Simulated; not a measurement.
**Question.** YSi$_{2}$ in space group P6/mmm (No. 191; Y on 1a, Si on 2d) is relaxed with DFT-PBE with PAW potentials. What lattice parameters of the conventional cell result?

**Answer.** a = 4.102 Å, c = 3.959 Å.

**Question.** Is it a metal or does it have a gap at this level?

**Answer.** No gap at this level.

Its axis ratio c/a = 0.97 departs by over 6 % from that of the usual cell of this phase: another minimum, or an error of the functional. The cell was relaxed with PBE under the symmetry of its start; whether a distortion lowers the energy is not shown. The run is not spin-polarised. Scalar-relativistic: spin–orbit coupling is off unless named, which matters more the heavier the elements.

Potentials: the later of the program's two PAW sets.
